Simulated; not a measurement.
## RaS in the rocksalt structure

Level of theory: DFT, r²SCAN, scalar-relativistic, no spin polarisation; plane waves to 600 eV with PAW datasets, 6×6×6 k-mesh, Gaussian smearing of 0.05 eV; PAW files: the program's generated set soft_2.

```
Ra S
1.0
     0.00000    3.31117    3.31117
     3.31117    0.00000    3.31117
     3.31117    3.31117    0.00000
Ra S
1 1
Direct
  0.50000 0.50000 0.50000
  0.00000 0.00000 0.00000
```

The cell came from substitution into a structure type; whether the compound takes it is for experiment to say.

Elastic constants come from the stress of slightly strained cells with relaxed atoms, in GPa, Voigt order xx, yy, zz, yz, xz, xy in the Cartesian frame of the vectors above.

```
90.6 16.0 16.0  0.0  0.0  0.0
16.0 90.6 16.0  0.0  0.0  0.0
16.0 16.0 90.6  0.0  0.0  0.0
 0.0  0.0  0.0 16.3  0.0  0.0
 0.0  0.0  0.0  0.0 16.3  0.0
 0.0  0.0  0.0  0.0  0.0 16.3
```

Question: Work out the Voigt, Reuss and Hill moduli.

Answer: Voigt: K = (C11 + C22 + C33 + 2(C12 + C13 + C23))/9 = 41 GPa, G = (C11 + C22 + C33 − C12 − C13 − C23 + 3(C44 + C55 + C66))/15 = 25 GPa. Reuss, from the compliances S = C⁻¹: K = 41 GPa, G = 21 GPa. Hill means: K = 41 GPa, G = 23 GPa.

Question: And Young's modulus, Poisson's ratio, Pugh's ratio and the anisotropy?

Answer: E = 9KG/(3K + G) = 58 GPa, ν = (3K − 2G)/(6K + 2G) = 0.26, K/G = 1.79 (over the 1.75 that Pugh's rule, made for metals, takes as the line between brittle and ductile), universal anisotropy index 5G_V/G_R + K_V/K_R − 6 = 0.87. The eigenvalues of C are 16.3, 16.3, 16.3, 75, 75, 123 GPa, all positive.

Question: What sound velocities and Debye temperature follow for a polycrystal?

Answer: With a density of 5.902 g/cm³ (mean mass 129.0 u, 36.30 Å³/atom), K = 40.9 and G = 22.87 GPa from the unrounded constants, v_l = √((K + 4G/3)/ρ) = 3480 m/s and v_t = √(G/ρ) = 1970 m/s. The mean [(1/v_l³ + 2/v_t³)/3]^(−1/3) is 2190 m/s, and θ_D = (ħ/k_B)(6π²/V)^(1/3) v_m ≈ 200 K, with V the volume an atom. This is the low-temperature, elastic estimate.

For a cubic crystal three numbers say it all: C11 = 90.6, C12 = 16.0, C44 = 16.3 GPa. K = (C11 + 2C12)/3 = 40.9 GPa. The two shear moduli are C44 and C′ = (C11 − C12)/2 = 37.3 GPa, so Zener's ratio C44/C′ is 0.44: the crystal is stiffest along ⟨100⟩ and softest along ⟨111⟩. The Cauchy pressure C12 − C44 is -0.3 GPa; pair forces would make it zero if every atom sat on a centre of inversion, as here.

The equation of state, an independent route, gives B0 = 41 GPa, against 41 GPa here.

These numbers lack spin–orbit coupling.

Wall time of the runs with 2 atoms in the input, where recorded: r2SCAN single point (6 runs), 2.7 to 14 s each; r2SCAN elastic-constant run, 23 s. They ran on 2 threads of AMD EPYC 7R43 (Zen 3). Launch command: `dft run input.yaml --threads 2 --pin off --max-ram 3072MiB --backend cpu --events-out ev --progress --plain --runs-dir out`. The times give a sense of scale, and aren't a controlled comparison. The hosts were shared with other jobs. The program was a development build.
